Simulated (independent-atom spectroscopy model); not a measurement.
Simulated: specular X-ray reflectivity by Parratt recursion with Névot-Croce roughness and Henke factors; no beam divergence or background; θ is the grazing angle of incidence, not 2θ. Photon energy 8047.8 eV (λ = 1.5406 Å).

Q: A film of PbS lies on SiO₂ (density 2.2 g/cm³, roughness 0.54 nm). What thickness, density and surface roughness give this curve?

(θ (°), log₁₀ R): (0.080, -0.02), (0.110, -0.03), (0.140, -0.04), (0.170, -0.05), (0.200, -0.06), (0.230, -0.08), (0.260, -0.11), (0.290, -0.15), (0.320, -0.25), (0.350, -0.62), (0.380, -0.79), (0.410, -1.26), (0.440, -1.32), (0.470, -1.34), (0.500, -1.91), (0.530, -1.79), (0.560, -1.68), (0.590, -2.12), (0.620, -2.38), (0.650, -2.02), (0.680, -2.15), (0.710, -2.73), (0.740, -2.55), (0.770, -2.32), (0.800, -2.55), (0.830, -3.11), (0.860, -2.77), (0.890, -2.59), (0.920, -2.87), (0.950, -3.37), (0.980, -2.99), (1.010, -2.84), (1.040, -3.12), (1.070, -3.59), (1.100, -3.22), (1.130, -3.07), (1.160, -3.32), (1.190, -3.77), (1.220, -3.44), (1.250, -3.27), (1.280, -3.49), (1.310, -3.93), (1.340, -3.66), (1.370, -3.46), (1.400, -3.64), (1.430, -4.06), (1.460, -3.87), (1.490, -3.65), (1.520, -3.77), (1.550, -4.16)

A: The curve was made with thickness 34.8 nm, density 6.73 g/cm³ and roughness 0.21 nm. In a fit the fringe spacing fixes the thickness, the fringe contrast, and the critical angle where the film's is the higher one, the density, and the decay at high angle the roughness. Three successive clear minima on this grid, from 1.19° to 1.43°, give λ/(2Δsin θ) ≈ 37 nm without a refraction correction.
